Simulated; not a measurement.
**PaCu in the CsCl-type structure**

Level of theory: DFT, r²SCAN, scalar-relativistic, collinear spin; plane waves to 500 eV with PAW datasets, Γ-centred 10×10×10 mesh, 0.05 eV Gaussian smearing. The datasets are the program's generated set soft_2.

```
Pa Cu
1.0
     3.40058    0.00000    0.00000
     0.00000    3.40058    0.00000
     0.00000    0.00000    3.40058
Pa Cu
1 1
Cartesian
  0.0000 0.0000 0.0000
  1.7003 1.7003 1.7003
```

This is a trial structure made by placing the elements on a prototype's sites, so it needn't be the stable form.

Magnetic state: ferromagnetic, site spin moments Pa -0.55 μB.

The cell above was scaled in volume, its shape and atoms being fixed by the lattice's symmetry. Energies are counted from the cell above.

The cell is relaxed to zero pressure at this level.

| V (Å³/atom) | ΔE (meV/atom) | P (GPa) | largest moment (μB) |
| --- | --- | --- | --- |
| 18.88 | 8.6 | 3.7 | 0.28 |
| 19.27 | 2.6 | 1.2 | 0.29 |
| 19.66 | 0.0 | 0.0 | 0.55 |
| 20.06 | 2.6 | -2.0 | 0.57 |
| 20.45 | 9.9 | -3.8 | 0.60 |
| 21.04 | 28.6 | -6.2 | 0.66 |

(1) Can a bulk modulus be trusted from these points?

Answer:

(1) No. The site moments jump between neighbouring points, so the points belong to different magnetic states and not to one curve.

The moment grows with the volume: wider spacing narrows the bands, and exchange then polarises them more fully.

Scalar-relativistic only: spin–orbit splittings of the heavy atoms' levels are missing. The run wasn't fully tested for a lower electronic state. Site moments are of spin, integrated over atomic spheres. The run is a metal.

Timing: 6 of the runs behind this (inputs of 2 atoms) took 11 to 85 s of wall time each (median 14 s), on 2 threads (processor not recorded). The program was a development build.
